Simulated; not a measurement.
Here is the system:

TiNi$_{3}$:
```yaml
crystal:
  lattice:
    - [5.03308, 0.00000, 0.00000]
    - [-2.51654, 4.35877, 0.00000]
    - [0.00000, 0.00000, 8.21249]
  atoms:
    - { symbol: Ti, position: [0.66667, 0.33333, 0.75000] }
    - { symbol: Ti, position: [0.33333, 0.66667, 0.25000] }
    - { symbol: Ti, position: [0.00000, 0.00000, 0.50000] }
    - { symbol: Ti, position: [0.00000, 0.00000, 0.00000] }
    - { symbol: Ni, position: [0.50000, 0.50000, 0.00000] }
    - { symbol: Ni, position: [0.00000, 0.50000, 0.50000] }
    - { symbol: Ni, position: [0.50000, 0.00000, 0.00000] }
    - { symbol: Ni, position: [0.50000, 0.50000, 0.50000] }
    - { symbol: Ni, position: [0.00000, 0.50000, 0.00000] }
    - { symbol: Ni, position: [0.50000, 0.00000, 0.50000] }
    - { symbol: Ni, position: [0.82806, 0.65613, 0.25000] }
    - { symbol: Ni, position: [0.17194, 0.34387, 0.75000] }
    - { symbol: Ni, position: [0.17194, 0.82806, 0.75000] }
    - { symbol: Ni, position: [0.82806, 0.17194, 0.25000] }
    - { symbol: Ni, position: [0.34387, 0.17194, 0.25000] }
    - { symbol: Ni, position: [0.65613, 0.82806, 0.75000] }
```

This is the PBEsol-relaxed structure. Cartesian axes are those of the cell as given.

### Question
All from plane-wave PAW PBEsol, unless another level is named. Give the Poisson's ratio.

### Answer
0.28.

### Question
What about the elastic constants (relaxed ions, GPa)?

### Answer
C11 = 373, C12 = 149, C13 = 125, C33 = 403, C44 = 93.7.

Space group P6_3/mmc. The workflow started from a Materials Project entry (that database holds measured and hypothetical structures alike); the Crystallography Open Database files this formula in space group No. 194, but the cells were not matched. Its standing as an ambient phase is unchecked. Symmetry was held in the PBEsol relaxation; whether a distortion lowers the energy is not shown. No spin polarisation was allowed. As this level gives no gap, shear constants depend on the k-mesh and smearing (Fermi–Dirac, 0.1 eV here).

Potentials: the later of the program's two PAW sets.
